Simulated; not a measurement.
AcAs (NiAs-type structure)

The computed numbers are results of PBE, scalar-relativistic (no spin polarisation) in a plane-wave PAW code at 600 eV, Γ-centred 10×10×6 mesh, 0.05 eV Gaussian smearing; PAW files: the program's generated set soft_2.

```
Ac As
1.0
     4.47553    0.00000    0.00000
    -2.23777    3.87593    0.00000
     0.00000    0.00000    7.87090
Ac As
2 2
Direct
  0.00000 0.00000 0.00000
  0.00000 0.00000 0.50000
  0.33333 0.66667 0.25000
  0.66667 0.33333 0.75000
```

This is a trial structure made by placing the elements on a prototype's sites, so it needn't be the stable form.

The cell is relaxed to zero pressure at this level.

The cell has space group P6_3/mmc (read at 0.01 Å). In it the stress is 0.00, 0.00, 0.01, 0.00, 0.00, 0.00 GPa and the largest force component 0.000 eV/Å. Each change below starts from this cell, without further relaxation. Stress is in GPa, positive in compression, in the order xx, yy, zz, yz, xz, xy; energies are counted from the cell above.

**Question.** One atom was moved along a Cartesian axis, and these forces appeared. Which atom, and about how far?
```tsv
atom	Fx (eV/Å)	Fy	Fz
Ac1	0.000	0.053	-0.041
Ac2	0.000	0.053	0.041
As3	0.000	-0.232	0.000
As4	0.000	0.125	0.000
```

**Answer.** Atom 3 (As) is moved by 0.12 Å along y; the energy changes by 14.3 meV per cell.

**Question.** What happens when atom 3 (As) is moved by 0.20 Å along x?

**Answer.** The energy changes by 44.9 meV per cell, and the force on it along the shift is -0.468 eV/Å (−F/u = 2.34 eV/Å²). Stress: 0.13, 0.08, 0.39, 0.00, 0.00, 0.70. The gap on the mesh goes from 0.08 eV (close to the smearing width) to 0.18 eV.
| atom | Fx (eV/Å) | Fy | Fz |
| --- | --- | --- | --- |
| Ac1 | 0.134 | 0.045 | -0.119 |
| Ac2 | 0.134 | 0.045 | 0.119 |
| As3 | -0.468 | -0.099 | 0.000 |
| As4 | 0.200 | 0.009 | 0.000 |
In a harmonic crystal the energy would rise by −½F·u = ½ × 2.34 × 0.20² eV = 46.8 meV, close to the run's value; the rest is anharmonic or numerical.

**Question.** A single strain component, atoms carried along, gave the stress 0.00, 0.04, 0.04, 0.00, 0.00, -0.99. Which component, and about how large?

**Answer.** An engineering strain of 3 % in xy; the energy changes by 12.7 meV per cell.

**Question.** What stress follows from an engineering strain of 2 % in xz, atoms carried along?

**Answer.** 0.03, 0.01, 0.04, 0.00, -0.62, 0.00 GPa; the energy changes by 5.2 meV per cell.
The change of the stress over the strain gives a clamped-atom stiffness of about 31 GPa for this component.
In a harmonic crystal the energy would rise by V(½Cε² − σ₀ε), with σ₀ the stress of the unstrained cell, = 5.2 meV, which matches.

Scalar-relativistic only: spin–orbit splittings of the heavy atoms' levels are missing.

Run times: 5 timed runs behind this (PBE single point; inputs of 4 atoms) took 29 to 52 s of wall time each (median 38 s), on 2 threads of Intel Xeon 6975P-C (Granite Rapids). Launch command: `dft run input.yaml --threads 2 --pin off --max-ram 3072MiB --backend cpu --events-out ev --progress --plain --runs-dir out`. The hosts were shared, so the times are rough. The program was a development build.
